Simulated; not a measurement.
Given:

TiS$_{2}$:
```
CELL_PARAMETERS angstrom
      0.00000     4.91329     4.91329
      4.91329     0.00000     4.91329
      4.91329     4.91329     0.00000
ATOMIC_POSITIONS crystal
  Ti 0.62500 0.62500 0.12500
  Ti 0.62500 0.12500 0.62500
  Ti 0.62500 0.62500 0.62500
  Ti 0.12500 0.62500 0.62500
  S  0.87261 0.87261 0.87261
  S  0.86782 0.37739 0.37739
  S  0.87261 0.87261 0.38218
  S  0.37739 0.86782 0.37739
  S  0.38218 0.87261 0.87261
  S  0.37739 0.37739 0.37739
  S  0.87261 0.38218 0.87261
  S  0.37739 0.37739 0.86782
```

This is the PBE-relaxed structure.

Question: All from DFT-PBE with PAW potentials, unless another level is named. Predict the electronic character.

Answer: no gap, with almost no states at the Fermi level (zero-gap or semimetallic).

Question: Predict the formation energy from the elements (no fitted shifts).

Answer: -1.28 eV/atom.

Space group Fd-3m. The first step of the workflow began from a Materials Project structure, measured or hypothetical; the Crystallography Open Database copy checked does not list it. It is not the phase usual at ambient conditions (space group No. 164). The cell was relaxed with PBE under the symmetry of its start; its stability against distortions is not shown here. The run is not spin-polarised. A small band overlap can be real or an error of a semilocal functional. The references are the lowest solids computed at this level, not always the standard phases.

Potentials: the later of the program's two PAW sets.
